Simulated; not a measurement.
Is this Hf₃SiO₈ stable against decomposition?

The calculation used DFT PBE, scalar-relativistic, plane waves, PAW. All cells share a 420 eV cutoff and Γ-centred k meshes spaced at most about 0.3 Å⁻¹ (2π included). No spin polarisation.

Energies over the elements count from the elements' standard structures at the same level (O₂ as a molecule), with no fitted energy shifts.

These are static total energies at zero pressure. Spin–orbit coupling, which can matter for Hf, is left out.

The competitors are the elements and 10 reference phases of this chemical system (from databases or known types, among them Hf2Si, Hf3Si2, Hf5Si3, HfO2, HfSi, HfSi2, HfSiO4, Si3O), relaxed at the same level; some compounds that the Crystallography Open Database lists (SiO3) aren't among them, so the margin is a lower bound.

The candidate was reached from: Hf and Si ordered on rutile sites.

```cif
data_structure
_symmetry_space_group_name_H-M 'Immm'
_symmetry_Int_Tables_number 71
_cell_length_a 6.2352
_cell_length_b 6.6414
_cell_length_c 6.7202
_cell_angle_alpha 90.000
_cell_angle_beta 90.000
_cell_angle_gamma 90.000
_cell_volume 278.29
loop_
_atom_site_label
_atom_site_type_symbol
_atom_site_symmetry_multiplicity
_atom_site_Wyckoff_symbol
_atom_site_fract_x
_atom_site_fract_y
_atom_site_fract_z
_atom_site_occupancy
Hf1 Hf 2 b 0.50000 0.00000 0.00000 1
Hf2 Hf 4 f 0.25057 0.00000 0.50000 1
Si1 Si 2 a 0.00000 0.00000 0.00000 1
O1 O 8 n 0.28350 0.31694 0.50000 1
O2 O 4 i 0.00000 0.00000 0.70970 1
O3 O 4 j 0.00000 0.50000 0.19904 1
```

Q: Where does it stand against these competitors?

A: Not stable. Its formation energy is -3.118 eV/atom. The lowest competing mixture at this composition is this:

```json
{"phase": "HfO2", "space group": "P2_1/c (No. 14)", "source": "Materials Project", "share of atoms": "0.5000", "ΔE_f (eV/atom)": "-3.461"}
{"phase": "HfSiO4", "space group": "I4_1/amd (No. 141)", "source": "COD", "share of atoms": "0.5000", "ΔE_f (eV/atom)": "-3.138"}
```

The mixture lies at -3.300 eV/atom, and the candidate lies at least 182 meV/atom above it. The candidate matches no cell in the subsets of the Crystallography Open Database and the Materials Project at hand. Whether it is a true minimum wasn't tested by phonons.
